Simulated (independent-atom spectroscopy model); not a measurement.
Calculated: angle-resolved photoelectron peak ratio of a uniform film on a substrate, with effective attenuation lengths from TPP-2M inelastic mean free paths (nominal band gaps) corrected for elastic scattering by the single-scattering albedo, Dirac-Hartree-Slater cross sections, magic-angle geometry in the dipole approximation. Angles are from the surface normal. Film TiN (4.9 g/cm³) on Al₂O₃ (3.95 g/cm³), photon energy 1486.7 eV, peaks Ti 2p3/2 (film) and O 1s (substrate).

Attenuation lengths: 1.69 nm for the film peak in the film, 1.58 nm for the substrate peak in the film and 2.06 nm in the substrate.

Question: The model is R = R∞·[1 − exp(−d/(L_f cos θ))]/exp(−d/(L_s cos θ)), with L_f and L_s the lengths of the film and substrate peaks in the film, and R∞ = 0.9776 the ratio of the two bulk signals. How thick is the film?

| emission angle (°) | film/substrate ratio |
| --- | --- |
| 0 | 0.428 |
| 10 | 0.436 |
| 20 | 0.461 |
| 30 | 0.510 |
| 40 | 0.596 |
| 45 | 0.661 |
| 50 | 0.750 |
| 55 | 0.876 |

Answer: d = 0.60 nm. At normal emission 1 − exp(−d/L_f) = 0.299 and exp(−d/L_s) = 0.684, which gives R ≈ 0.428.
